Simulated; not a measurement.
Consider the following.

K2TeCl6:
```cif
data_Cl24K8Te4
_chemical_formula_sum 'K8 Te4 Cl24'
_space_group_name_H-M_alt 'Fm-3m'
_space_group_IT_number 225
_space_group_name_Hall '-F 4 2 3'
_cell_length_a 10.17514
_cell_length_b 10.17514
_cell_length_c 10.17514
_cell_angle_alpha 90.000
_cell_angle_beta 90.000
_cell_angle_gamma 90.000
loop_
_atom_site_label
_atom_site_type_symbol
_atom_site_symmetry_multiplicity
_atom_site_Wyckoff_symbol
_atom_site_fract_x
_atom_site_fract_y
_atom_site_fract_z
_atom_site_occupancy
K1 K 8 c 0.25000 0.25000 0.25000 1
Te1 Te 4 a 0.00000 0.00000 0.00000 1
Cl1 Cl 24 e 0.00000 0.00000 0.25001 1
```
(The calculation used a cell of 9 atoms; values per cell refer to that cell.)

This is the r²SCAN-relaxed structure.

All from r²SCAN in a plane-wave PAW code, unless another level is named. Give the Bader charges.

K +0.91, Te +1.83, Cl -0.61 e.

The first step of the workflow began from a Materials Project structure, measured or hypothetical; the Crystallography Open Database copy checked does not list it. COD files the formula under space group No. 139, so this cell is another polymorph or a model. Whether it is the stable phase at ambient conditions was not checked. The cell was relaxed with r²SCAN under the symmetry of its start; its stability against distortions is not shown here. Scalar-relativistic: spin–orbit coupling is off unless named, which matters more the heavier the elements.

Potentials: the later of the program's two PAW sets.
